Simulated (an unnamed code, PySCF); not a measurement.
# H4Sn (SMILES [SnH4]): values from several kinds of calculation

**Molecular properties.** Dipole moment: 0.00 D (CAM-B3LYP/def2-TZVPD, PySCF) [1]. Dipole moment: 0.00 D (CAM-B3LYP/def2-TZVPD, PySCF) [2]. Dipole moment: 0.00 D (HF/def2-TZVPD, PySCF) [1]. Dipole moment: 0.00 D (HF/def2-TZVPD, PySCF) [2]. Dipole moment: 0.00 D (PBE/def2-TZVPD, PySCF) [1]. Highest occupied level: -10.54 eV (CAM-B3LYP/def2-TZVPD, PySCF) [2]. Highest occupied level: -10.55 eV (CAM-B3LYP/def2-TZVPD, PySCF) [1]. Highest occupied level: -12.17 eV (HF/def2-TZVPD, PySCF) [2]. Highest occupied level: -12.18 eV (HF/def2-TZVPD, PySCF) [1]. Highest occupied level: -7.94 eV (PBE/def2-TZVPD, PySCF) [1]. Mean static polarisability: 44.8 bohr³ (CAM-B3LYP/def2-TZVPD, PySCF) [2]. Mean static polarisability: 44.6 bohr³ (CAM-B3LYP/def2-TZVPD, PySCF) [1]. Mean static polarisability: 42.1 bohr³ (HF/def2-TZVPD, PySCF) [1]. Mean static polarisability: 42.3 bohr³ (HF/def2-TZVPD, PySCF) [2]. Mean static polarisability: 46.4 bohr³ (PBE/def2-TZVPD, PySCF) [1]. Orbital gap: 11.03 eV (CAM-B3LYP/def2-TZVPD, PySCF) [1]. Orbital gap: 11.01 eV (CAM-B3LYP/def2-TZVPD, PySCF) [2]. Orbital gap: 13.79 eV (HF/def2-TZVPD, PySCF) [2]. Orbital gap: 13.81 eV (HF/def2-TZVPD, PySCF) [1]. Orbital gap: 7.12 eV (PBE/def2-TZVPD, PySCF) [1]. Atomisation energy: 261.1 kcal/mol (CCSD(T)/CBS(def2-TZVPP,def2-QZVPP) + [CCSDT(Q) - CCSD(T)]/def2-QZVPP + [CCSDTQ - CCSDT(Q)]/def2-SVP, the unnamed code) [3].

[1] gas phase, geometry PBE0-D3(BJ)/def2-TZVPD. [2] gas phase, geometry B3LYP-D3(BJ)/def2-TZVPD. [3] electronic, to ground-state atoms. No spin-orbit coupling.

Each value carries the errors of the level beside it; levels differ from row to row.
